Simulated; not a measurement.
Total density of states per atom from DFT-PBEsol with PAW potentials, in 0.25 eV bins, energy from the Fermi level:

```json
[
 {"E (eV)": "-7.85", "states/eV/atom": "0.52"},
 {"E (eV)": "-7.60", "states/eV/atom": "0.40"},
 {"E (eV)": "-7.35", "states/eV/atom": "0.41"},
 {"E (eV)": "-7.10", "states/eV/atom": "0.39"},
 {"E (eV)": "-6.85", "states/eV/atom": "0.39"},
 {"E (eV)": "-6.60", "states/eV/atom": "0.41"},
 {"E (eV)": "-6.35", "states/eV/atom": "0.37"},
 {"E (eV)": "-6.10", "states/eV/atom": "0.34"},
 {"E (eV)": "-5.85", "states/eV/atom": "0.31"},
 {"E (eV)": "-5.60", "states/eV/atom": "0.21"},
 {"E (eV)": "-5.35", "states/eV/atom": "0.08"},
 {"E (eV)": "-5.10", "states/eV/atom": "0.04"},
 {"E (eV)": "-4.85", "states/eV/atom": "0.03"},
 {"E (eV)": "-4.60", "states/eV/atom": "0.04"},
 {"E (eV)": "-4.35", "states/eV/atom": "0.08"},
 {"E (eV)": "-4.10", "states/eV/atom": "0.15"},
 {"E (eV)": "-3.85", "states/eV/atom": "0.21"},
 {"E (eV)": "-3.60", "states/eV/atom": "0.25"},
 {"E (eV)": "-3.35", "states/eV/atom": "0.30"},
 {"E (eV)": "-3.10", "states/eV/atom": "0.33"},
 {"E (eV)": "-2.85", "states/eV/atom": "0.36"},
 {"E (eV)": "-2.60", "states/eV/atom": "0.32"},
 {"E (eV)": "-2.35", "states/eV/atom": "0.26"},
 {"E (eV)": "-2.10", "states/eV/atom": "0.16"},
 {"E (eV)": "-1.85", "states/eV/atom": "0.18"},
 {"E (eV)": "-1.60", "states/eV/atom": "0.32"},
 {"E (eV)": "-1.35", "states/eV/atom": "0.27"},
 {"E (eV)": "-1.10", "states/eV/atom": "0.31"},
 {"E (eV)": "-0.85", "states/eV/atom": "0.47"},
 {"E (eV)": "-0.60", "states/eV/atom": "0.41"},
 {"E (eV)": "-0.35", "states/eV/atom": "0.38"},
 {"E (eV)": "-0.10", "states/eV/atom": "0.50"},
 {"E (eV)": "0.15", "states/eV/atom": "0.75"},
 {"E (eV)": "0.40", "states/eV/atom": "0.62"},
 {"E (eV)": "0.65", "states/eV/atom": "0.53"},
 {"E (eV)": "0.90", "states/eV/atom": "0.30"},
 {"E (eV)": "1.15", "states/eV/atom": "0.23"},
 {"E (eV)": "1.40", "states/eV/atom": "0.38"},
 {"E (eV)": "1.65", "states/eV/atom": "0.44"},
 {"E (eV)": "1.90", "states/eV/atom": "0.51"},
 {"E (eV)": "2.15", "states/eV/atom": "0.68"},
 {"E (eV)": "2.40", "states/eV/atom": "0.64"},
 {"E (eV)": "2.65", "states/eV/atom": "0.60"},
 {"E (eV)": "2.90", "states/eV/atom": "0.43"},
 {"E (eV)": "3.15", "states/eV/atom": "0.45"},
 {"E (eV)": "3.40", "states/eV/atom": "0.47"},
 {"E (eV)": "3.65", "states/eV/atom": "0.47"},
 {"E (eV)": "3.90", "states/eV/atom": "0.45"},
 {"E (eV)": "4.15", "states/eV/atom": "0.49"},
 {"E (eV)": "4.40", "states/eV/atom": "0.95"},
 {"E (eV)": "4.65", "states/eV/atom": "0.79"}
]
```

Q: Which compound is it?
A) MoN2, R3m (Mo on 3a, N on 3a, N on 3a)
B) HfBN, P-6m2 (Hf on 1a, B on 1d, N on 1f)
C) ZrN, Pm-3m (Zr on 3c, N on 3d)
D) SiBCN, R3m (B on 3a, N on 3a, Si on 3a, C on 3a)

A: B, HfBN, P-6m2 (Hf on 1a, B on 1d, N on 1f). Within 0.5 eV of the Fermi level: Hf 5d 65 %, B 2p 11 %, N 2p 9 %, Hf 6s 8 %. Projections are on Löwdin-orthogonalised atomic valence shells; empty p or d shells of many metals are not among them.

The start of the workflow was typed in or built on a structure type; neither database checked (COD, Materials Project) lists it. Its standing as an ambient phase is unchecked. Symmetry was held in the PBEsol relaxation. At this level the phase is dynamically unstable (imaginary phonons). No spin polarisation was allowed. The volume moved by 28 % from the start of the relaxation. Scalar-relativistic: spin–orbit coupling is off unless named, which matters more the heavier the elements.

Potentials: the earlier of the program's two PAW sets. The files were generated under PBE; for other functionals the program regenerates the frozen cores, and for LDA and PBEsol the local potential too.
